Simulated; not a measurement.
CF3 on the (100) surface of Si$_{3}$N$_{4}$, space group P6_3/m (No. 176), its top face closed with Cl (H on the anions), its bottom face closed with Cl (H on the anions) (top face towards +c; held atoms: 1, 2, 3, 4, 5, 6, 7, 8, 9, 10, 11, 12, 13, 14), one molecule per 44.4 Å². Starting structure (open bond down, lowest atom C over a bridge Cl-Cl site; the molecule's atoms stand last):

```
CELL_PARAMETERS angstrom
5.82262 0.00000 0.00000
0.00000 7.61924 0.00000
0.00000 0.00000 27.93107
ATOMIC_POSITIONS crystal
Si 0.37500 0.52904 0.36008
Si 0.87500 0.52904 0.36008
N 0.12500 0.00000 0.37731
N 0.62500 0.00000 0.37731
N 0.12500 0.63509 0.37811
N 0.62500 0.63509 0.37811
N 0.37500 0.32009 0.38517
N 0.87500 0.32009 0.38517
Si 0.12500 0.20984 0.40121
Si 0.62500 0.20984 0.40121
Si 0.12500 0.81920 0.41493
Si 0.62500 0.81920 0.41493
N 0.37500 0.81500 0.44899
N 0.87500 0.81500 0.44899
N 0.12500 0.18477 0.46296
N 0.62500 0.18477 0.46296
Si 0.37500 0.17595 0.49720
Si 0.87500 0.17595 0.49720
Si 0.37500 0.78432 0.51084
Si 0.87500 0.78432 0.51084
N 0.12500 0.67284 0.52711
N 0.62500 0.67284 0.52711
N 0.37500 0.35800 0.53523
N 0.87500 0.35800 0.53523
N 0.37500 0.99359 0.53315
N 0.87500 0.99359 0.53315
Si 0.12500 0.46485 0.55178
Si 0.62500 0.46485 0.55178
Cl 0.37500 0.50844 0.28696
Cl 0.87500 0.50844 0.28696
H 0.12500 0.98118 0.34138
H 0.62500 0.98118 0.34138
H 0.37500 0.01300 0.56912
H 0.87500 0.01300 0.56912
Cl 0.12500 0.48892 0.62497
Cl 0.62500 0.48892 0.62497
C 0.37500 0.48892 0.68297
F 0.16579 0.45223 0.69925
F 0.52118 0.36880 0.69925
F 0.43803 0.64571 0.69925
```

These are results of DFT PBE+D3(BJ), scalar-relativistic, plane waves, PAW, not measurements. Settings: cutoff 420 eV, Γ-centred mesh 3×2×1 on the computed 40-atom cell, Gaussian smearing of 0.05 eV; collinear spin. A dipole correction removes the field between periodic images along c.

E_ads is per molecule, from the clean relaxed slab and the free relaxed molecule; negative means bound; no zero-point or thermal terms, forces under 0.04 eV/Å, and the free molecule is spin-polarised where open-shell. Heights count from the highest slab atom.

Problem. What does it relax to?

Solution. E_ads = -0.14 eV; the molecule stays whole. Final structure after 17 steps:

```
CELL_PARAMETERS angstrom
5.82262 0.00000 0.00000
0.00000 7.61924 0.00000
0.00000 0.00000 27.93107
ATOMIC_POSITIONS crystal
Si 0.37500 0.52904 0.36008
Si 0.87500 0.52904 0.36008
N 0.12500 0.00000 0.37731
N 0.62500 0.00000 0.37731
N 0.12500 0.63509 0.37811
N 0.62500 0.63509 0.37811
N 0.37500 0.32009 0.38517
N 0.87500 0.32009 0.38517
Si 0.12500 0.20984 0.40121
Si 0.62500 0.20984 0.40121
Si 0.12500 0.81920 0.41493
Si 0.62500 0.81920 0.41493
N 0.37500 0.81500 0.44899
N 0.87500 0.81500 0.44899
N 0.12539 0.18520 0.46305
N 0.62465 0.18340 0.46288
Si 0.37554 0.17511 0.49728
Si 0.87450 0.17536 0.49712
Si 0.37379 0.78363 0.51084
Si 0.87619 0.78373 0.51082
N 0.12497 0.67126 0.52965
N 0.62501 0.67222 0.52411
N 0.37732 0.35787 0.53509
N 0.87266 0.35792 0.53502
N 0.37435 0.99279 0.53326
N 0.87569 0.99304 0.53315
Si 0.12495 0.45903 0.55290
Si 0.62501 0.46896 0.55048
Cl 0.37498 0.53814 0.28648
Cl 0.87502 0.48242 0.28772
H 0.12506 0.98134 0.34137
H 0.62272 0.98082 0.34140
H 0.36954 0.01225 0.56922
H 0.88003 0.01276 0.56910
Cl 0.12490 0.43149 0.62661
Cl 0.62499 0.53590 0.62209
C 0.37447 0.49998 0.73742
F 0.17802 0.47003 0.76036
F 0.54577 0.40682 0.75613
F 0.42449 0.67059 0.73682
```

Each end is the local minimum that its start leads to.

Wall-clock times, where recorded: PBE+D3(BJ) cell relaxation (14 atoms), 38 s; PBE+D3(BJ) single point (3 runs, 4 to 40 atoms), 23 s to 2.2 min each; PBE+D3(BJ) relaxation (3 runs, 36 to 40 atoms), 3.9 to 26 min each. They ran on 4 threads of various AMD EPYC and Intel Xeon processors. Launch command: `dft run input.yaml --threads 4 --pin off --max-ram 10240MiB --backend cpu --events-out ev --progress --plain --runs-dir out`. This isn't a like-for-like benchmark. The hosts were shared with other jobs. The program was a development build.
